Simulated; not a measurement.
W2CO2:
```
CELL_PARAMETERS angstrom
      3.10972     0.00000     0.00000
     -1.55486     2.69310     0.00000
      0.00000     0.00000    35.00000
ATOMIC_POSITIONS crystal
  O  0.33333 0.66667 0.43592
  W  0.66667 0.33333 0.46839
  C  0.00000 0.00000 0.50000
  W  0.33333 0.66667 0.53161
  O  0.66667 0.33333 0.56408
```
The layer is periodic in x and y and isolated along z.

Relaxed with PBE.

### Question
Decompose the optical modes at Γ and say which are infrared and Raman allowed.

### Answer
Point group -3m: 2A1g + 2A2u + 2Eg + 2Eu. Infrared: A2u, Eu. Raman: A1g, Eg.

### Question
Assign frequencies (DFPT, DFT-PBE with PAW potentials).

### Answer
Eg 127, A1g 217, Eu 315, Eg 346, A2u 516, A1g 533, A2u 636, Eu 778 cm⁻¹.

Space group P-3m1 (M2XT2 MXene (fcc sites)-type). The layer was typed in or built on a layer type; whether it exists free-standing was not checked. The PBE relaxation kept the symmetry of its start; whether a distortion lowers the energy is not shown. The run is not spin-polarised. No Hubbard U is applied. As this level gives no gap, phonon frequencies hold no LO–TO term and depend on the k-mesh and smearing (Fermi–Dirac, 0.1 eV here). Spin–orbit coupling is left out wherever it is not named.

Potentials: the later of the program's two PAW sets.
